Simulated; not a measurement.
SiB2W2, first-principles data

SiB₂W₂:
Space group P-6m2 (No. 187); a = b = 3.125 Å, c = 6.597 Å, α = β = 90.00°, γ = 120.00°

```json
[
 {"atom": "W", "site": "2h", "symmetry": "3m.", "x": "0.3333", "y": "0.6667", "z": "0.2726"},
 {"atom": "Si", "site": "1a", "symmetry": "-6m2", "x": "0.0000", "y": "0.0000", "z": "0.0000"},
 {"atom": "B", "site": "1b", "symmetry": "-6m2", "x": "0.0000", "y": "0.0000", "z": "0.5000"},
 {"atom": "B", "site": "1f", "symmetry": "-6m2", "x": "0.6667", "y": "0.3333", "z": "0.5000"}
]
```

Space group P-6m2 (No. 187); conventional cell a = b = 3.1247 Å, c = 6.5973 Å, α = β = 90.00°, γ = 120.00°.

Method: DFT-r²SCAN with PAW potentials. Structure relaxed to zero pressure with the same functional. Other levels are named where they apply.

### Cell and energy

```json
{
 "volume_per_atom": "11.16 Å³",
 "density": "12.42 g/cm³",
 "Formation energy from the elements (no fitted shifts)": "-0.16 eV/atom"
}
```

### Electronic structure

```json
{
  "electronic_character": "metallic (no gap)",
  "Density of states at the Fermi level": "0.34 states/eV per atom (mean over ±0.08 eV)",
  "Gap with spin–orbit coupling": "none (metallic)"
}
```

### Mechanics

```json
{
  "Bulk modulus (Birch–Murnaghan fit)": "286 GPa",
  "Pressure derivative B′": "4.2"
}
```

### Charges

```json
{
  "bader_charges": "W +0.72, Si -0.27, B -0.59 to -0.58 e"
}
```

The start of the workflow was typed in or built on a structure type; neither database checked (COD, Materials Project) lists it. Its standing as an ambient phase is unchecked. The r²SCAN relaxation kept the symmetry of its start; its stability against distortions is not shown here. No spin polarisation was allowed. The references are the lowest solids computed at this level, not always the standard phases. Spin–orbit coupling is left out wherever it is not named.

Potentials: the earlier of the program's two PAW sets. The files were generated under PBE; for other functionals the program regenerates the frozen cores, and for LDA and PBEsol the local potential too.
